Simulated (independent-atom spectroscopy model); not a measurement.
**X-ray reflectivity of Al₂O₃ / GaAs**

Simulated: specular X-ray reflectivity by Parratt recursion with Névot-Croce roughness and Henke factors; no beam divergence or background; θ is the grazing angle of incidence, not 2θ. Photon energy 8047.8 eV; layers from the top.

```tsv
layer	density (g/cm³)	thickness (nm)	roughness of its top (nm)
Al₂O₃	3.9	49.4	0.65
GaAs	5.32	substrate	0.99
```

```
θ (°)  log₁₀ R
 0.07     0.00
 0.09     0.00
 0.11     0.00
 0.13    -0.01
 0.15    -0.01
 0.17    -0.01
 0.19    -0.01
 0.21    -0.01
 0.23    -0.01
 0.25    -0.02
 0.27    -0.03
 0.29    -0.23
 0.31    -0.52
 0.33    -0.80
 0.35    -1.11
 0.37    -1.52
 0.39    -1.30
 0.41    -1.62
 0.43    -1.91
 0.45    -1.72
 0.47    -1.85
 0.49    -2.21
 0.51    -2.16
 0.53    -2.08
 0.55    -2.29
 0.57    -2.56
 0.59    -2.45
 0.61    -2.41
 0.63    -2.62
 0.65    -2.83
 0.67    -2.73
 0.69    -2.70
 0.71    -2.88
 0.73    -3.09
 0.75    -3.01
 0.77    -2.96
 0.79    -3.10
 0.81    -3.31
 0.83    -3.27
 0.85    -3.20
 0.87    -3.31
 0.89    -3.51
 0.91    -3.52
 0.93    -3.44
 0.95    -3.50
 0.97    -3.68
 0.99    -3.76
 1.01    -3.68
 1.03    -3.70
 1.05    -3.85
```

The reflectivity stays below one half from 0.31° on. Away from its ends the grid shows 9 minima deeper than 0.02 in log₁₀ R, and log₁₀ R is -3.8 at 1.05°.
